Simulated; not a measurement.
Te2Mo:
```cif
data_Mo2Te4
_chemical_formula_sum 'Te4 Mo2'
_space_group_name_H-M_alt 'P 1'
_space_group_IT_number 1
_cell_length_a 3.47304
_cell_length_b 3.47304
_cell_length_c 13.77648
_cell_angle_alpha 90.000
_cell_angle_beta 90.000
_cell_angle_gamma 120.000
loop_
_space_group_symop_operation_xyz
  'x, y, z'
loop_
_atom_site_label
_atom_site_type_symbol
_atom_site_fract_x
_atom_site_fract_y
_atom_site_fract_z
_atom_site_occupancy
Te1 Te 0.33333 0.66667 0.61963 1
Te2 Te 0.66667 0.33333 0.38037 1
Te3 Te 0.66667 0.33333 0.11963 1
Te4 Te 0.33333 0.66667 0.88037 1
Mo1 Mo 0.33333 0.66667 0.25000 1
Mo2 Mo 0.66667 0.33333 0.75000 1
```

Relaxed with LDA.

Decompose the optical modes at the zone centre into irreducible representations, and say which are infrared and Raman allowed.

Point group 6/mmm: Γ_opt = A1g + A2u + 2B1g + B2u + E1g + E1u + 2E2g + E2u. Infrared: A2u, E1u. Raman: A1g, E1g, E2g.

Assign frequencies (DFPT, LDA in a plane-wave PAW code; without the LO–TO term).

E2g 28, B1g 39, E2u 119, E1g 121, B2u 174, A1g 178, E1u 240, E2g 240, A2u 290, B1g 296 cm⁻¹.

Subscripts of B labels follow the axes of the standard setting.

Space group P6_3/mmc. The cell was relaxed with LDA under the symmetry of its start. No spin polarisation was allowed. A crystal of weakly bound layers computed without a dispersion correction: the cell and the soft elastic constants depend strongly on that. Scalar-relativistic: spin–orbit coupling is off unless named, which matters more the heavier the elements.

Potentials: the earlier of the program's two PAW sets. The files were generated under PBE; for other functionals the program regenerates the frozen cores, and for LDA and PBEsol the local potential too.
